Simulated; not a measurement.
# Structure search for PSBr2

Method: DFT PBE+D3(BJ), scalar-relativistic, plane waves, PAW. All cells share a 420 eV cutoff and Γ-centred k meshes spaced at most about 0.3 Å⁻¹ (about 0.25 or finer for metals, 2π included). No spin polarisation.

The zero of energy is the elements' standard structures at the same level; no fitted shifts are applied. The references include black phosphorus and crystalline Br.

All energies are static (0 K, no zero-point motion). The comparison covers the computed candidates alone. In P4/mmm at 24.3 Å³/atom, P4/mmm at 21.8 Å³/atom an odd number of electrons in the primitive cell allows no gap without spin; a larger cell or a magnetic state could open one.

Invented guesses were relaxed alike, and ends that match in structure were merged. ΔE counts from the first row. Coordination counts Br atoms around P and S (those within 1.25 times the shortest such distance or 1.15 times the sum of covalent radii, 1.27 where that leaves under three; a plus sign parts nearer from farther groups; the shortest distance is added where it exceeds 1.18 times the sum of covalent radii; a slash parts the counts of unlike sites). The ends were matched against large subsets of the Crystallography Open Database and the Materials Project, so a missing match doesn't prove that a structure is unreported.

| # | reached from | type and space group | atoms | Å³/atom | coordination | ΔE (meV/atom) | gap on mesh (eV) | in databases |
| --- | --- | --- | --- | --- | --- | --- | --- | --- |
| 1 | CeBi2Au type (P4/nmm) | P4/nmm (No. 129) | 8 | 24.2 | P 4+1 from 3.2 Å, S 4 from 3.2 Å | 0 | 0.00 | no match |
| 2 | random cell | P4/mmm (No. 123) | 8 | 33.3 | P 4/8 from 3.3 Å, S 8 from 4.2 Å | 262 | 0.00 | no match |
| 3 | random cell | P4/mmm (No. 123) | 4 | 24.3 | P 2, S 2 | 422 | 0.00 | no match |
| 4 | NiAgO2 type (P6_3/mmc) | P6_3/mmc (No. 194) | 8 | 21.9 | P 2, S 6 from 3.6 Å | 575 | 0.00 | no match |
| 5 | AlCrFe2 type (P4/mmm) | P4/mmm (No. 123) | 4 | 21.8 | P 8 from 2.8 Å, S 8 from 3.5 Å | 696 | 0.00 | no match |

The lowest: Space group P4/nmm (No. 129), tetragonal, a = 4.081 Å, c = 11.616 Å. P is surrounded by 4 S at 2.35 Å, 4 Br at 3.17 Å and 1 Br at 3.62 Å; S has 4 P at 2.35 Å, 4 S at 2.89 Å and 4 Br at 3.20 Å; around Br on a site of symmetry 4mm lie 4 P at 3.17 Å, 4 S at 3.20 Å and 1 P at 3.62 Å; around Br on a site of symmetry -4m2 lie 4 Br at 2.89 Å. Its energy over the elements is +0.14 eV/atom. A positive value: parting into the elements would lower its energy. An observed structure of this formula, if there is one, may be missing.

```yaml
crystal:
  lattice:
    - [4.08143, 0.00000, 0.00000]
    - [0.00000, 4.08143, 0.00000]
    - [0.00000, 0.00000, 11.61625]
  atoms:
    - { symbol: P, position: [0.50000, 0.00000, 0.09979] }
    - { symbol: P, position: [0.00000, 0.50000, 0.90021] }
    - { symbol: S, position: [0.00000, 0.00000, 0.00000] }
    - { symbol: S, position: [0.50000, 0.50000, 0.00000] }
    - { symbol: Br, position: [0.00000, 0.50000, 0.21224] }
    - { symbol: Br, position: [0.50000, 0.00000, 0.78776] }
    - { symbol: Br, position: [0.00000, 0.00000, 0.50000] }
    - { symbol: Br, position: [0.50000, 0.50000, 0.50000] }
```

The second: Space group P4/mmm (No. 123), tetragonal, a = 7.766 Å, c = 4.420 Å. P on its first site is surrounded by 2 P at 2.21 Å; P on its second site has 2 P at 2.21 Å and 4 Br at 2.47 Å; around S lies 1 S at 1.91 Å; around Br lie 1 P at 2.47 Å and 1 Br at 2.82 Å. The shortest distance is 2.35 Å (P–S) in the first and 1.91 Å (S–S) in the second. The second holds P–P chains (shortest 2.21 Å) and S–S pairs (shortest 1.91 Å); in the first the shortest P–P distance is 3.70 Å and the shortest S–S distance is 2.89 Å. Cells relaxed within their symmetry can be saddle points.

```
P S Br
1.0
     7.76562    0.00000    0.00000
     0.00000    7.76562    0.00000
     0.00000    0.00000    4.42045
P S Br
2 2 4
Cartesian
  0.0000 0.0000 2.2102
  0.0000 0.0000 0.0000
  3.8828 3.8828 0.9526
  3.8828 3.8828 3.4679
  5.2951 0.0000 0.0000
  2.4705 0.0000 0.0000
  0.0000 2.4705 0.0000
  0.0000 5.2951 0.0000
```

Some types were kept out of the candidates beforehand, so the set may lack a known form.
